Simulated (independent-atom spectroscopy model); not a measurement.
k-ratios are calculated against notional pure-element standards by Monte Carlo with 8000 tracks; absorption is included, secondary fluorescence is not, and H to Be give no line.

**Question.** At 20 keV and take-off angle 40° a compound of density 6.207 g/cm³ gives the k-ratios Ce Lα 0.369, Si Kα 0.162, Rh Lα 0.255. It holds only these elements. What is its simplest formula?

**Answer.** The composition follows by iterating the matrix correction: CeSi₃Rh, with mass fractions Ce 42.8 %, Si 25.7 %, Rh 31.4 %. The matrix corrections, mass fraction over k-ratio, are Ce 1.16, Si 1.59, Rh 1.23; the escaping fractions of the generated X-rays are Ce 0.86, Si 0.46, Rh 0.67.

Run: 1.1 s of CPU time on 1 thread of Intel(R) Xeon(R) Processor @ 2.60GHz (shared host), peak memory 0.87 GiB. The time includes the standards where they had not yet been cached.
